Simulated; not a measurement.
**Two states of EuGa₂**

```
Eu Ga
1.0
     4.37645    0.00000    0.00000
    -2.18822    3.79012    0.00000
     0.00000    0.00000    8.75494
Eu Ga
2 4
Direct
  0.00000 0.00000 0.00000
  0.00000 0.00000 0.50000
  0.33330 0.66670 0.25000
  0.33330 0.66670 0.75000
  0.66660 0.33330 0.25000
  0.66660 0.33330 0.75000
```

Method: r2SCAN, with U_eff = 4.37 eV on Eu f (atomic projectors); PAW, plane waves to 500 eV, 6×6×3 Γ-centred mesh, fermi-dirac occupations (width 0.0598 eV), atoms fixed.

State A: Eu1 up, Eu2 up (collinear spin). State B: Eu1 up, Eu2 down (collinear spin).

Which state is lower, and how do they differ?

State A is lower by 7.0 meV an atom at zero smearing. So small a gap isn't resolved on this mesh where a state is a metal.

```json
{"state": "A", "free energy (meV/atom)": "0.0", "largest moment in a small sphere (μB)": "7.01", "net moment (μB/cell)": "14.93", "gap on mesh (eV)": "metal", "pressure (GPa)": "-0.2", "largest force (eV/Å)": "0.00"}
{"state": "B", "free energy (meV/atom)": "6.6", "largest moment in a small sphere (μB)": "6.95", "net moment (μB/cell)": "0.00", "gap on mesh (eV)": "metal", "pressure (GPa)": "-0.1", "largest force (eV/Å)": "0.00"}
```

Origin: a known structure type with other elements, at an estimated volume, so it need not be a known compound.

Cost: of two timed runs behind this (inputs of 6 atoms), the shorter took 2.6 min of wall time and the longer 4.5 min, on one thread of Arm Neoverse V2. Launch command: `dft run input.yaml --threads 1 --pin off --max-ram 2560MiB --backend cpu --events-out ev --progress --plain --runs-dir out`. The hosts were shared, so the times are rough. The program was a development build.
